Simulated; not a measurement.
Input:

Input:
```yaml
crystal:
  lattice:
    - [1.8847140143, 1.0881401435, 6.1835581157]
    - [-1.8847140143, 1.0881401435, 6.1835581157]
    - [0.0, -2.176280287, 6.1835581157]
  atoms:
    - { symbol: C, position: [0.991110084, 0.991110084, 0.991110084] }
    - { symbol: Si, position: [0.8888050898, 0.8888050898, 0.8888050898] }
    - { symbol: Ge, position: [0.5067728169, 0.5067728169, 0.5067728169] }
    - { symbol: Sn, position: [0.3633120093, 0.3633120093, 0.3633120093] }
kpoints:
  mp_grid: { grid: [13, 13, 13] }
basis: { xc_grid: 2 }
hamiltonian:
  xc: pbe
  pseudopotentials: { kind: paw }
scf:
  occupations: { method: gaussian, width: 0.05 }
relax:
  f_tol: 0.01
  max_steps: 60
  cell: { stress_tol: 0.015 }
output: { eigenvalues: true }
```

Output (shortened):

```
basis.fft_grid_basis auto: the FFT boxes are laid along the combinations [[1, 0, -1], [0, 1, -1], [0, 0, 1]] of the cell's own vectors, 3.769, 3.769 and 6.555 …
Pseudopotential: C, paw, valence charge 4
Pseudopotential: Si, paw, valence charge 4
Pseudopotential: Ge, paw, valence charge 14
Pseudopotential: Sn, paw, valence charge 14
Functional definition: PBE
Crystal: 4 atoms, lattice volume = 76.089 Å³
Basis set: ecut = 420 eV, 1479 PW (Γ), FFT grids on a1−a3, a2−a3, a3, exchange–correlation on 54×54×90 points (8 copies of the dense FFT grid, shifted against one another)
Bands: 22, of which v1, the nominal top of the filled ones, is band 18 counted from 1 (17 counted from 0)
Symmetry: 6 space group operations
Space group: R3m (ITA 160), of the structure as read, at distance tolerance 4.2e-5 Å
k-points: 231 of 2197 (time reversal used)
SCF iter   1: F=—  HF=-11204.342292 eV  |F-HF|=—  |Δ(HF+E_count)|=         —  Δρ=2.16e-3  dr2=4.91e-3  ethr=1.77e-3  ⟨swp⟩=6.1  Hψ=25638  notcnv=0
preconditioner: auto → Kerker (q_TF=auto, 2.408 Å⁻¹)
SCF iter   2: F=—  HF=-11204.340942 eV  |F-HF|=—  |Δ(HF+E_count)|=   1.35e-3  Δρ=1.22e-3  dr2=1.14e-3  ethr=1.36e-5  ⟨swp⟩=2.0  Hψ=10957  notcnv=0
SCF iter   3: F=—  HF=-11204.340905 eV  |F-HF|=—  |Δ(HF+E_count)|=   3.67e-5  Δρ=5.33e-4  dr2=3.37e-4  ethr=3.16e-6  ⟨swp⟩=3.0  Hψ=9241  notcnv=0
SCF iter   4: F=—  HF=-11204.340909 eV  |F-HF|=—  |Δ(HF+E_count)|=   4.05e-6  Δρ=1.90e-4  dr2=4.60e-5  ethr=9.35e-7  ⟨swp⟩=2.0  Hψ=6744  notcnv=0
SCF iter   5: F=—  HF=-11204.340889 eV  |F-HF|=—  |Δ(HF+E_count)|=   1.98e-5  Δρ=1.03e-4  dr2=1.26e-5  ethr=1.28e-7  ⟨swp⟩=2.2  Hψ=7688  notcnv=0
SCF iter   6: F=—  HF=-11204.340894 eV  |F-HF|=—  |Δ(HF+E_count)|=   4.98e-6  Δρ=3.31e-5  dr2=1.07e-6  ethr=3.50e-8  ⟨swp⟩=2.0  Hψ=9239  notcnv=0
SCF iter   7: F=-11204.340895 eV  HF=-11204.340894 eV  |F-HF|=1.55e-8  |Δ(HF+E_count)|=   3.77e-7  Δρ=1.04e-5  dr2=9.02e-8  ethr=2.78e-10  ⟨swp⟩=3.9  Hψ=21970  notcnv=0
SCF 1 converged in 7 iterations: F = -11204.340895 eV  dr2 = 9.02e-8
relax step   1: F+E_penalty+E_count = -11204.34089451 eV  Δ(F+E_penalty+E_count) = +0.000e0 eV  max|allowed force component| = 1.804e-2 eV/Å  Δτ_max = 0.0000 Å  P = +0.025 GPa  Ω = 76.089 Å³  (7 SCF iters, dr2 threshold 1.00e-7 eV, accepted)
Crystal: 4 atoms, lattice volume = 76.118 Å³
iter 1 solved again at ethr=1.07e-8 eV; its pass at ethr=3.10e-3 eV (dr2=3.87e-6 eV) is discarded
SCF iter   1: F=—  HF=-11204.340912 eV  |F-HF|=—  |Δ(HF+E_count)|=         —  Δρ=7.01e-5  dr2=4.37e-6  ethr=1.07e-8  ⟨swp⟩=2.9  Hψ=30290  notcnv=0
preconditioner: auto → Kerker (q_TF=auto, 2.408 Å⁻¹)
SCF iter   2: F=—  HF=-11204.340885 eV  |F-HF|=—  |Δ(HF+E_count)|=   2.66e-5  Δρ=4.31e-5  dr2=1.83e-6  ethr=1.07e-8  ⟨swp⟩=1.0  Hψ=5082  notcnv=0
SCF iter   3: F=—  HF=-11204.340885 eV  |F-HF|=—  |Δ(HF+E_count)|=   1.79e-7  Δρ=8.96e-6  dr2=8.92e-8  ethr=5.08e-9  ⟨swp⟩=2.1  Hψ=6502  notcnv=0
SCF iter   4: F=—  HF=-11204.340885 eV  |F-HF|=—  |Δ(HF+E_count)|=   6.70e-9  Δρ=4.73e-6  dr2=3.14e-8  ethr=5.65e-11  ⟨swp⟩=5.3  Hψ=21075  notcnv=0
SCF iter   5: F=-11204.340885 eV  HF=-11204.340885 eV  |F-HF|=7.06e-10  |Δ(HF+E_count)|=   5.17e-9  Δρ=1.80e-6  dr2=5.14e-9  ethr=5.65e-11  ⟨swp⟩=5.0  Hψ=16796  notcnv=0
SCF 2 converged in 5 iterations: F = -11204.340885 eV  dr2 = 5.14e-9
relax step   2: F+E_penalty+E_count = -11204.34088498 eV  Δ(F+E_penalty+E_count) = +9.531e-6 eV  max|allowed force component| = 4.325e-3 eV/Å  Δτ_max = 0.0010 Å  P = -0.006 GPa  Ω = 76.118 Å³  energy of the carried Pulay correction = -1.920e-5 eV  (5 SCF …
Crystal: 4 atoms, lattice volume = 76.118 Å³
iter 1 solved again at ethr=1.83e-9 eV; its pass at ethr=3.10e-3 eV (dr2=6.58e-7 eV) is discarded
SCF iter   1: F=—  HF=-11204.340917 eV  |F-HF|=—  |Δ(HF+E_count)|=         —  Δρ=3.71e-5  dr2=9.11e-7  ethr=1.83e-9  ⟨swp⟩=3.1  Hψ=30611  notcnv=0
preconditioner: auto → Kerker (q_TF=auto, 2.408 Å⁻¹)
SCF iter   2: F=—  HF=-11204.340891 eV  |F-HF|=—  |Δ(HF+E_count)|=   2.64e-5  Δρ=2.16e-5  dr2=3.78e-7  ethr=1.83e-9  ⟨swp⟩=2.0  Hψ=6363  notcnv=0
SCF iter   3: F=—  HF=-11204.340891 eV  |F-HF|=—  |Δ(HF+E_count)|=   8.77e-8  Δρ=3.42e-6  dr2=2.14e-8  ethr=1.05e-9  ⟨swp⟩=2.0  Hψ=6798  notcnv=0
SCF iter   4: F=-11204.340891 eV  HF=-11204.340891 eV  |F-HF|=4.51e-9  |Δ(HF+E_count)|=   2.80e-9  Δρ=1.79e-6  dr2=5.85e-9  ethr=2.83e-11  ⟨swp⟩=5.0  Hψ=18156  notcnv=0
SCF 3 converged in 4 iterations: F = -11204.340891 eV  dr2 = 5.85e-9
relax step   3: F+E_penalty+E_count = -11204.34089055 eV  Δ(F+E_penalty+E_count) = -5.576e-6 eV  max|allowed force component| = 3.083e-3 eV/Å  Δτ_max = 0.0003 Å  P = -0.006 GPa  Ω = 76.118 Å³  energy of the carried Pulay correction = -1.921e-5 eV  (4 SCF …
Crystal: 4 atoms, lattice volume = 76.118 Å³
iter 1 solved again at ethr=5.12e-7 eV; its pass at ethr=3.10e-3 eV (dr2=1.84e-4 eV) is discarded
SCF iter   1: F=—  HF=-11204.340815 eV  |F-HF|=—  |Δ(HF+E_count)|=         —  Δρ=9.80e-5  dr2=1.78e-7  ethr=5.12e-7  ⟨swp⟩=3.0  Hψ=37241  notcnv=0
preconditioner: auto → Kerker (q_TF=auto, 2.408 Å⁻¹)
SCF iter   2: F=—  HF=-11204.340879 eV  |F-HF|=—  |Δ(HF+E_count)|=   6.41e-5  Δρ=4.96e-5  dr2=4.63e-8  ethr=4.95e-10  ⟨swp⟩=3.0  Hψ=10194  notcnv=0
SCF iter   3: F=—  HF=-11204.340908 eV  |F-HF|=—  |Δ(HF+E_count)|=   2.85e-5  Δρ=1.27e-5  dr2=5.70e-9  ethr=1.29e-10  ⟨swp⟩=2.1  Hψ=8738  notcnv=0
SCF iter   4: F=—  HF=-11204.340910 eV  |F-HF|=—  |Δ(HF+E_count)|=   1.98e-6  Δρ=7.87e-7  dr2=1.41e-9  ethr=1.58e-11  ⟨swp⟩=2.0  Hψ=6249  notcnv=0
SCF iter   5: F=—  HF=-11204.340910 eV  |F-HF|=—  |Δ(HF+E_count)|=   1.56e-9  Δρ=4.18e-7  dr2=5.24e-10  ethr=3.91e-12  ⟨swp⟩=2.5  Hψ=9208  notcnv=0
SCF iter   6: F=—  HF=-11204.340910 eV  |F-HF|=—  |Δ(HF+E_count)|=  1.09e-11  Δρ=2.18e-7  dr2=1.42e-10  ethr=1.46e-12  ⟨swp⟩=2.2  Hψ=8313  notcnv=0
SCF iter   7: F=—  HF=-11204.340910 eV  |F-HF|=—  |Δ(HF+E_count)|=  4.91e-11  Δρ=8.76e-8  dr2=7.09e-12  ethr=1.00e-12  ⟨swp⟩=2.0  Hψ=5910  notcnv=0
SCF iter   8: F=-11204.340910 eV  HF=-11204.340910 eV  |F-HF|=1.82e-12  |Δ(HF+E_count)|=    0.00e0  Δρ=4.23e-8  dr2=1.41e-12  ethr=1.00e-12  ⟨swp⟩=6.0  Hψ=19991  notcnv=0
SCF 4 converged in 8 iterations: F = -11204.340910 eV  dr2 = 1.41e-12
relax step   4: F+E_penalty+E_count = -11204.34090962 eV  Δ(F+E_penalty+E_count) = -1.907e-5 eV  max|allowed force component| = 3.114e-3 eV/Å  Δτ_max = 0.0000 Å  P = -0.006 GPa  Ω = 76.118 Å³  stress off target by 1.10e-2 GPa  SCF on the basis re-selected at …
basis re-selected at this cell: Δ(F+E_penalty+E_count) = -1.907e-5 eV, ΔP = +0.000 GPa vs the last step
the relaxation is at rest under the 6 symmetry operations that the run kept from its start: a minimum is not shown …
SCF converged after 8 iterations
Free energy (F): -11204.340910 eV
Harris-Foulkes:  -11204.340910 eV  (|F-HF|=1.82e-12)
Internal energy: -11204.340560 eV  (E = F + TS)
E sigma→0 (E₀):  -11204.340735 eV
Entropy (-TS):   -0.000349 eV (-0.087 meV/atom)
Fermi energy:    9.243016 eV
--- Per-component energies (eV) ---
  E_band       = -225.626508
  E_kinetic    = 425.726765
  E_local      = -3624.585275  (includes V_loc(G=0)·N_el)
  E_nonlocal   = 440.066300
  E_hartree    = 1740.929166
  E_xc         = -559.974320
  E_vxc        = -265.505946  (∫ρ·V_xc dr)
  E_paw        = -6771.652634  (= ΣΔE_a)
  E_vpaw       = -683.187008  (= ΣTr[D̂ρ^β])
  E_aug_tail   = 0.000330  (compensation charges beyond the density's cutoff)
  E_ewald      = -2854.850893
  E_smearing   = -0.000349  (= −TS)
  E_closure    =  0.000000  (closes the sum)
  Σ components = -11204.340910   (vs F -11204.340910, Δ=0.00e0)
  [band-id]    e_kinetic+e_local+e_nonlocal+2·e_hartree+e_vxc+e_vpaw+e_augmentation_tail = -225.626500   (vs E_band -225.626508, Δ=7.36e-6)
--- Forces (eV/Å), atoms counted from 1 ---
  atom   1  C      0.00000000     0.00000000    -0.00311348
  atom   2  Si     0.00000000     0.00000000     0.00120528
  atom   3  Ge     0.00000000     0.00000000    -0.00012455
  atom   4  Sn     0.00000000     0.00000000     0.00203333
  max |Σ_I F_I| component: 5.74e-7 eV/Å
--- Stress (GPa, compression-positive) ---
       -0.003498       0.000000       0.000000
        0.000000      -0.003498       0.000000
        0.000000       0.000000      -0.011013
  P = ⅓ Tr σ = -0.0060 GPa (-0.060 kbar)
--- Band table (eV; the first three rows and the last of 231) ---
  k-point 0: bands = ["-15.0813", "-15.0614", "-15.0614", "-15.0268", "-15.0268", "-12.8483", "-12.8119", "-12.8119", "-12.7632", "-12.7632", "-4.5243", "-1.5927", "1.2448", "6.9755", "6.9755", "7.9744", "8.6677", "9.3513", "9.3513", "11.5740", "12.6645", "12.6645"]
  k-point 1: bands = ["-15.0809", "-15.0618", "-15.0613", "-15.0269", "-15.0262", "-12.8467", "-12.8129", "-12.8093", "-12.7643", "-12.7626", "-4.4559", "-1.5339", "1.2937", "6.3997", "6.8837", "8.0085", "8.4349", "9.1509", "9.2359", "12.0237", "12.5250", "12.9344"]
  k-point 2: bands = ["-15.0797", "-15.0628", "-15.0610", "-15.0272", "-15.0245", "-12.8436", "-12.8144", "-12.8028", "-12.7673", "-12.7602", "-4.2533", "-1.3616", "1.4214", "5.4502", "6.6496", "7.1938", "7.7880", "8.7041", "9.8872", "11.8235", "12.4406", "13.3114"]
  k-point 230: bands = ["-15.0807", "-15.0618", "-15.0613", "-15.0269", "-15.0262", "-12.8463", "-12.8129", "-12.8093", "-12.7642", "-12.7625", "-4.1719", "-2.5013", "3.5104", "4.9644", "6.6839", "6.9425", "8.4455", "8.9186", "10.0350", "11.8546", "12.6514", "13.0676"]
--- Relaxed structure (3 steps of the walk, 3 accepted, 1 SCFs on fresh bases) ---
  F+E_penalty+E_count = -11204.34090962 eV   max|allowed force component| = 3.114e-3 eV/Å   (the final SCF, on the basis selected at the relaxed cell)
  cell:  # Å, volume = 76.1180 Å³
    - [1.8846865270534132, 1.0881242737323487, 6.186123587720124]
    - [-1.8846865270534132, 1.0881242737323487, 6.186123587720124]
    - [0.0, -2.1762485474646986, 6.186123587720124]
  atoms:
    - { symbol: C, position: [0.9910955682236714, 0.9910955682236714, 0.9910955682236715] }
    - { symbol: Si, position: [0.888855636902857, 0.888855636902857, 0.8888556369028571] }
    - { symbol: Ge, position: [0.5067545192900942, 0.5067545192900942, 0.5067545192900943] }
    - { symbol: Sn, position: [0.3632942755833775, 0.3632942755833775, 0.36329427558337746] }
```

Cost: about 2.7 core-minutes (a rough figure) on shared cores.

The start of the workflow was typed in or built on a structure type; neither database checked (COD, Materials Project) lists it. Its standing as an ambient phase is unchecked. Symmetry was held in the PBE relaxation; whether a distortion lowers the energy is not shown. Its formation energy is positive at this level, so the cell may be metastable or incomplete. Scalar-relativistic: spin–orbit coupling is off unless named, which matters more the heavier the elements.

Potentials: the later of the program's two PAW sets.

The program is a plane-wave DFT code.
